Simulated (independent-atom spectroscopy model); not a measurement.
X-ray reflectivity of Fe / Hf / GaP / CaF₂ / Si

Calculated: specular X-ray reflectivity by Parratt recursion with Névot-Croce roughness and Henke factors; no beam divergence or background; θ is the grazing angle of incidence, not 2θ. Photon energy 8047.8 eV; layers from the top.

```
layer  density (g/cm³)  thickness (nm)  roughness of its top (nm)
   Fe             7.35            30.4                       0.28
   Hf             12.6            28.6                       0.89
  GaP             3.52            11.8                       0.13
 CaF₂             3.17            25.4                       0.68
   Si             2.33       substrate                        0.3
```

| θ (°) | log₁₀ R |
| --- | --- |
| 0.06 | -0.02 |
| 0.07 | -0.02 |
| 0.08 | -0.02 |
| 0.09 | -0.03 |
| 0.1 | -0.03 |
| 0.11 | -0.03 |
| 0.12 | -0.04 |
| 0.13 | -0.04 |
| 0.14 | -0.05 |
| 0.15 | -0.05 |
| 0.16 | -0.05 |
| 0.17 | -0.06 |
| 0.18 | -0.06 |
| 0.19 | -0.07 |
| 0.2 | -0.07 |
| 0.21 | -0.08 |
| 0.22 | -0.08 |
| 0.23 | -0.09 |
| 0.24 | -0.09 |
| 0.25 | -0.10 |
| 0.26 | -0.11 |
| 0.27 | -0.12 |
| 0.28 | -0.13 |
| 0.29 | -0.14 |
| 0.3 | -0.15 |
| 0.31 | -0.17 |
| 0.32 | -0.18 |
| 0.33 | -0.21 |
| 0.34 | -0.24 |
| 0.35 | -0.28 |
| 0.36 | -0.34 |
| 0.37 | -0.42 |
| 0.38 | -0.53 |
| 0.39 | -0.63 |
| 0.4 | -0.65 |
| 0.41 | -0.70 |
| 0.42 | -0.87 |
| 0.43 | -1.18 |
| 0.44 | -1.32 |
| 0.45 | -1.10 |
| 0.46 | -1.04 |
| 0.47 | -1.07 |
| 0.48 | -1.11 |
| 0.49 | -1.22 |
| 0.5 | -1.51 |
| 0.51 | -1.83 |
| 0.52 | -1.70 |
| 0.53 | -1.56 |
| 0.54 | -1.62 |
| 0.55 | -1.72 |

The reflectivity stays below one half from 0.36° on. Away from its ends the grid shows 2 minima deeper than 0.02 in log₁₀ R, and log₁₀ R is -1.7 at 0.55°.
